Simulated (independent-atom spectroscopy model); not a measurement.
## X-ray reflectivity of CoSi₂ / Si

Simulated: specular X-ray reflectivity by Parratt recursion with Névot-Croce roughness and Henke factors; no beam divergence or background; θ is the grazing angle of incidence, not 2θ. Photon energy 8047.8 eV; layers from the top.

```
layer  density (g/cm³)  thickness (nm)  roughness of its top (nm)
CoSi₂             4.94             4.3                       0.71
   Si             2.33       substrate                       0.94
```

| θ (°) | log₁₀ R |
| --- | --- |
| 0.1 | -0.03 |
| 0.15 | -0.04 |
| 0.2 | -0.08 |
| 0.25 | -0.51 |
| 0.3 | -0.82 |
| 0.35 | -1.05 |
| 0.4 | -1.26 |
| 0.45 | -1.45 |
| 0.5 | -1.64 |
| 0.55 | -1.84 |
| 0.6 | -2.03 |
| 0.65 | -2.24 |
| 0.7 | -2.45 |
| 0.75 | -2.67 |
| 0.8 | -2.91 |
| 0.85 | -3.15 |
| 0.9 | -3.41 |
| 0.95 | -3.66 |
| 1 | -3.90 |
| 1.05 | -4.09 |
| 1.1 | -4.21 |
| 1.15 | -4.28 |
| 1.2 | -4.32 |
| 1.25 | -4.36 |
| 1.3 | -4.41 |
| 1.35 | -4.47 |
| 1.4 | -4.55 |
| 1.45 | -4.64 |
| 1.5 | -4.75 |
| 1.55 | -4.87 |
| 1.6 | -5.00 |
| 1.65 | -5.15 |
| 1.7 | -5.30 |
| 1.75 | -5.46 |
| 1.8 | -5.63 |
| 1.85 | -5.79 |
| 1.9 | -5.96 |
| 1.95 | -6.12 |
| 2 | -6.27 |
| 2.05 | -6.40 |
| 2.1 | -6.53 |
| 2.15 | -6.66 |
| 2.2 | -6.78 |
| 2.25 | -6.89 |
| 2.3 | -7.01 |
| 2.35 | -7.14 |
| 2.4 | -7.27 |
| 2.45 | -7.40 |
| 2.5 | -7.54 |
| 2.55 | -7.68 |

The reflectivity stays below one half from 0.25° on. Away from its ends the grid shows no minima deeper than 0.02 in log₁₀ R, and log₁₀ R is -7.7 at 2.55°.
